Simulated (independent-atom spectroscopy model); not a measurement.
# X-ray reflectivity of Ga₂O₃ / SiC

Calculated: specular X-ray reflectivity by Parratt recursion with Névot-Croce roughness and Henke factors; no beam divergence or background; θ is the grazing angle of incidence, not 2θ. Photon energy 10000 eV; layers from the top.

```tsv
layer	density (g/cm³)	thickness (nm)	roughness of its top (nm)
Ga₂O₃	5.74	9.37	0.69
SiC	3.21	substrate	0.91
```

```
θ (°)  log₁₀ R
  0.1    -0.01
 0.15    -0.01
  0.2    -0.02
 0.25    -0.34
  0.3    -0.72
 0.35    -1.23
  0.4    -1.87
 0.45    -2.47
  0.5    -2.55
 0.55    -2.50
  0.6    -2.57
 0.65    -2.77
  0.7    -3.08
 0.75    -3.47
  0.8    -3.77
 0.85    -3.81
  0.9    -3.79
 0.95    -3.84
    1    -3.99
 1.05    -4.22
  1.1    -4.51
 1.15    -4.76
  1.2    -4.88
 1.25    -4.92
  1.3    -4.98
 1.35    -5.11
  1.4    -5.29
 1.45    -5.52
  1.5    -5.75
 1.55    -5.92
  1.6    -6.03
 1.65    -6.13
  1.7    -6.26
 1.75    -6.42
  1.8    -6.62
 1.85    -6.83
  1.9    -7.02
 1.95    -7.17
    2    -7.32
 2.05    -7.47
  2.1    -7.64
 2.15    -7.83
  2.2    -8.03
 2.25    -8.22
  2.3    -8.41
 2.35    -8.59
  2.4    -8.77
 2.45    -8.95
```

The reflectivity stays below one half from 0.25° on. Away from its ends the grid shows 2 minima deeper than 0.02 in log₁₀ R, and log₁₀ R is -9.0 at 2.45°.
